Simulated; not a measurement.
In the unnamed program at the PBEsol level (PAW), ZrIr3 in the Cu3Au type structure (Pm-3m) relaxes to a = 3.933 Å. Ir has 12 nearest neighbours from 2.78 Å (cuboctahedral). Its formation energy from the elements is -71 kJ/mol of atoms, with no fitted shifts.

Electronic character: metallic (no gap). Gap from PBEsol with spin–orbit coupling: none (metallic).

The bulk modulus is 298 GPa. The relaxed-ion elastic constants in GPa are C11 = 444, C12 = 224, C44 = 220. The elastic constants imply a Debye temperature near 404 K. Bader charges are Ir -0.57, Zr +1.71 e.

The workflow started from an entry of the Crystallography Open Database (COD). Whether it is the stable phase at ambient conditions was not checked. The PBEsol relaxation kept the symmetry of its start; its stability against distortions is not shown here. The run is not spin-polarised. As this level gives no gap, shear constants depend on the k-mesh and smearing (Fermi–Dirac, 0.1 eV here). The references are the lowest solids computed at this level, not always the standard phases. Spin–orbit coupling is left out wherever it is not named.

Potentials: the later of the program's two PAW sets.
